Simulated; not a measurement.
CmCu₃ in the AuCu3-type structure

Method: PBE+U (U_eff = 4 eV on Cm 5f), scalar-relativistic; collinear spin; PAW, 420 eV, 8×8×8 k-mesh, Gaussian smearing of 0.05 eV. The datasets are the program's generated set soft_2.

```yaml
crystal:
  lattice:
    - [4.16134, 0.00000, 0.00000]
    - [0.00000, 4.16134, 0.00000]
    - [0.00000, 0.00000, 4.16134]
  atoms:
    - { symbol: Cm, position: [0.00000, 0.00000, 0.00000] }
    - { symbol: Cu, position: [0.00000, 0.50000, 0.50000] }
    - { symbol: Cu, position: [0.50000, 0.50000, 0.00000] }
    - { symbol: Cu, position: [0.50000, 0.00000, 0.50000] }
```

The cell came from substitution into a structure type; no database entry of this phase was matched, which doesn't show that none exists.

Magnetic state: ferromagnetic, site spin moments Cm 6.88; Cu 0.06 μB.

Cell and atoms are those of this level's equilibrium.

Path: Γ–X–M–Γ–R–X | R–M, with Γ = (0.000, 0.000, 0.000), X = (0.000, 0.500, 0.000), M = (0.500, 0.500, 0.000), R = (0.500, 0.500, 0.500) in reciprocal vectors of the calculation's cell.

Q: Is it a metal or an insulator, and if it has a gap, where are the band edges on this path?

A: A metal: bands cross the Fermi level.

Bands as a text map, energy in eV from the Fermi level (dashes), each leg drawn with the same width, + spin up, o spin down, # both:
```
  4.86 |       oo#    + oo oo  ++  +++  o oo+++    ++
  4.57 |   + +o          ooo  +  o    +   #    +++o  
  4.29 |  +  o+++o+  +++    +  +       ++  +    +++++
  4.00 |++++++++   ++++++  #+++  +      +  +      +++
  3.71 |   oo  +++#     ++# #          o +++     o   
  3.43 |ooo   +          o+ oooo         o+          
  3.14 |  oo +   + o    o o#  o o o   o o      oo+   
  2.86 |    #oooooooooooooo+   oooooooo#ooooooooooooo
  2.57 |ooo#oooooo#ooooooo#oooooooooooooooooooooooooo
  2.29 |oo#ooo   oooo   oooo#o#o  +    o oo     +o   
  2.00 |++o ooooo  + ooo +  #+o#  o      #oo    o ooo
  1.71 |oo+         o   #o  #o  o     #         oo   
  1.43 |  o#o     oo+  +  o#o +  o      o      #     
  1.14 |     ooooo  +++++#++  o + oooo o#o ooooo+++++
  0.86 |oooo#o oooo+      +  o   + #+#oooooo++++     
  0.57 | o   +   ++     o+  o o   +  +#+++o   #      
  0.29 |+++++++++# o        +++o   o # ++#++  +      
  0.00 |--o------+#+o---+--o---#---+--+-o+-----o-----
 -0.29 |  +       +o+  o  o+   +oooooooo+   o#o      
 -0.57 |           +##o#oo+     #+#++#++    +++#ooooo
 -0.86 |   #         +++++o     +o+ o o     o+  +++++
 -1.14 |                  +      +    +      o  +o   
 -1.43 |    #                      + #        #      
 -1.71 |                 #         o   #         +o  
 -2.00 |##########o oooo# #########ooo#o####ooo#   oo
 -2.29 |############################+###+###++#######
 -2.57 |    ###############     #####################
 -2.86 |#####o#######################################
        Γ      X      M      Γ      R      XR       M
```

Spin–orbit coupling, which matters for such heavy elements, is left out. The run wasn't fully tested for a lower electronic state. Site moments are of spin, integrated over atomic spheres. The moments were started parallel, and the real magnetic order may be another.

Cost: the run behind this (4 atoms in its input, 2 SCF iterations) took 51 s (wall time) on 2 threads (processor not recorded). The program was a development build.
